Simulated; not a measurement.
AlSiCN:
```
CELL_PARAMETERS angstrom
      3.11006     0.00000     0.00000
     -1.55503     2.69339     0.00000
      0.00000     0.00000    20.06080
ATOMIC_POSITIONS crystal
  Al 0.33333 0.66667 0.00207
  N  0.33333 0.66667 0.10012
  Al 0.66667 0.33333 0.12446
  N  0.66667 0.33333 0.22231
  Al 0.33333 0.66667 0.24664
  N  0.33333 0.66667 0.34459
  Al 0.66667 0.33333 0.36894
  N  0.66667 0.33333 0.46854
  Si 0.33333 0.66667 0.49906
  C  0.33333 0.66667 0.59047
  Si 0.66667 0.33333 0.62421
  C  0.66667 0.33333 0.71667
  Si 0.33333 0.66667 0.75020
  C  0.33333 0.66667 0.84268
  Si 0.66667 0.33333 0.87670
  C  0.66667 0.33333 0.96765
```

Relaxed with PBEsol. Special points in fractions of this cell's reciprocal vectors: Γ (0.000, 0.000, 0.000); M (0.500, 0.000, 0.000); K (0.333, 0.333, 0.000); A (0.000, 0.000, 0.500); L (0.500, 0.000, 0.500); H (0.333, 0.333, 0.500).

List the band energies nearest the Fermi level at these points for PBEsol (plane waves, PAW).

In eV from the Fermi level; about four levels below and three above (degenerate sets whole), none deeper than 8.9 eV; points with the same levels are listed once.

| k | below | above |
|---|---|---|
| Γ | -1.78 -1.11 -1.11 -0.39 | 0.50 0.50 1.83 |
| M | -2.76 -2.64 -0.60 -0.56 | 1.01 1.38 1.95 |
| K | -3.91 -3.46 -2.49 -2.42 | 0.41 2.36 2.71 |
| A | -1.90 -1.11 -1.11 -0.36 | 0.50 0.50 1.83 |
| L | -2.74 -2.64 -0.60 -0.57 | 1.00 1.35 1.99 |
| H | -3.81 -3.46 -2.50 -2.43 | 0.43 2.15 3.09 |

Space group P3m1. The start of the workflow was typed in or built on a structure type; the Crystallography Open Database copy checked does not list it. Its standing as an ambient phase is unchecked. The cell was relaxed with PBEsol under the symmetry of its start; of distortions, only those at the zone centre were tested.

Potentials: the earlier of the program's two PAW sets. The files were generated under PBE; for other functionals the program regenerates the frozen cores, and for LDA and PBEsol the local potential too.
